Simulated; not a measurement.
**NaTaO3 (cubic perovskite): frozen-phonon scan**

NaTaO₃ (cubic perovskite)

```yaml
crystal:
  lattice:
    - [7.82976, 0.00000, 0.00000]
    - [3.91488, 3.91488, 0.00000]
    - [3.91488, 0.00000, 3.91488]
  atoms:
    - { symbol: Na, position: [0.00000, 0.00000, 0.00000] }
    - { symbol: Na, position: [0.50000, 0.00000, 0.00000] }
    - { symbol: Ta, position: [0.75000, 0.50000, 0.50000] }
    - { symbol: Ta, position: [0.25000, 0.50000, 0.50000] }
    - { symbol: O, position: [0.00000, 0.00000, 0.50000] }
    - { symbol: O, position: [0.50000, 0.00000, 0.50000] }
    - { symbol: O, position: [0.50000, 0.50000, 0.50000] }
    - { symbol: O, position: [0.00000, 0.50000, 0.50000] }
    - { symbol: O, position: [0.00000, 0.50000, 0.00000] }
    - { symbol: O, position: [0.50000, 0.50000, 0.00000] }
```

A phonon eigenvector at R = (0.5, 0.5, 0.5) is frozen into this cell: atom i moves by Q times the vector below, so Q is the largest atomic displacement, in Å. The cell is held. It is one choice among 3 degenerate patterns. (q is in reciprocal vectors of the primitive cell; the cell shown is doubled to hold the pattern.)

```
atom      x       y       z
----  -----  ------  ------
O5    0.000   0.000   1.000
O6    0.000   0.000  -1.000
O9    0.000  -1.000   0.000
O10   0.000   1.000   0.000
```

Atoms not listed stay in place.

Computed with LDA (plane waves to 420 eV, PAW, scalar-relativistic). k mesh 9×9×9 (Γ-centred), Fermi-Dirac smearing 0.05 eV. Energies are smeared free energies. Compression counts positive. NaTaO3 is run without spin polarisation. NaTaO3 was relaxed with its symmetry unable to fall. Spin-orbit coupling is left out, though Ta is heavy. ΔE is measured from the undisplaced structure.

```csv
Q (Å),ΔE (eV/cell),P (GPa),−dE/dQ from forces (eV/Å)
-0.660,0.773,-14.2,6.903
-0.550,0.205,-11.3,3.606
-0.440,-0.058,-8.0,1.337
-0.330,-0.123,-4.8,-0.011
-0.220,-0.086,-2.3,-0.546
-0.110,-0.026,-0.6,-0.449
0.000,0.000,0.0,0.000
0.110,-0.026,-0.6,0.449
0.220,-0.086,-2.3,0.546
0.330,-0.123,-4.8,0.011
0.440,-0.058,-8.0,-1.337
0.550,0.205,-11.3,-3.606
0.660,0.773,-14.2,-6.903
```

Summary:

- Energy at Q = 0.660 Å: 773 meV/cell
- Space group of the distorted cell: I4/mcm (No. 140), lowered from Pm-3m
- Symmetry of the curve: even: the same for both signs
- Shape of the curve: a double well: the undisplaced structure is a maximum between two minima
- Position of the deepest minimum (fit): 0.33 Å from zero
- Depth of the well (fit): 123 meV/cell, cell held fixed
- Harmonic wavenumber from the curvature (finite differences): 140i cm⁻¹
- Wavenumber by perturbation theory (DFPT, on another k mesh): 141i cm⁻¹

(For displaced atoms, the force is minus the slope of the energy, and its curvature is a force constant, which sets phonon frequencies.)
